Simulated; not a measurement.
Total density of states per atom from plane-wave PAW PBEsol, in 0.25 eV bins, energy from the valence-band maximum:

```
E (eV)  states/eV/atom
------  --------------
-7.85             0.00
-7.60             0.00
-7.35             0.00
-7.10             0.00
-6.85             0.00
-6.60             0.25
-6.35             0.41
-6.10             0.43
-5.85             0.54
-5.60             0.31
-5.35             0.16
-5.10             0.29
-4.85             0.58
-4.60             0.47
-4.35             0.30
-4.10             0.37
-3.85             0.42
-3.60             0.43
-3.35             0.43
-3.10             0.51
-2.85             0.53
-2.60             0.54
-2.35             0.73
-2.10             0.71
-1.85             0.56
-1.60             0.65
-1.35             0.71
-1.10             0.80
-0.85             0.40
-0.60             0.28
-0.35             0.15
-0.10             0.03
0.15              0.00
0.40              0.00
0.65              0.00
0.90              0.01
1.15              0.07
1.40              0.23
1.65              0.32
1.90              0.42
2.15              0.66
2.40              0.62
2.65              0.73
2.90              0.67
3.15              0.67
3.40              0.55
3.65              0.52
3.90              0.66
4.15              0.62
4.40              0.57
4.65              0.63
4.90              0.49
5.15              0.49
5.40              0.49
5.65              0.50
```

### Question
Which compound is it?
A) B6P, R-3m (B on 18h, B on 18h, P on 6c)
B) AlP, P6_422 (Al on 3c, P on 3d)
C) MoP, P-6m2 (Mo on 1a, P on 1d)
D) TaSi2, P6_422 (Ta on 3c, Si on 6i)

### Answer
B, AlP, P6_422 (Al on 3c, P on 3d). Top 1 eV of the valence band: P 3p 76 %, Al 3p 18 %. Bottom 1 eV of the conduction band: Al 3p 40 %, Al 3s 22 %, P 3p 15 %, P 3s 10 %, outside the projected shells 13 %. Projections are on Löwdin-orthogonalised atomic valence shells; empty p or d shells of many metals are not among them.

The start of the workflow was typed in or built on a structure type; neither database checked (COD, Materials Project) lists it. It is not the phase usual at ambient conditions (space group No. 216). Symmetry was held in the PBEsol relaxation; of distortions, only those at the zone centre were tested.

Potentials: the earlier of the program's two PAW sets. The files were generated under PBE; for other functionals the program regenerates the frozen cores, and for LDA and PBEsol the local potential too.
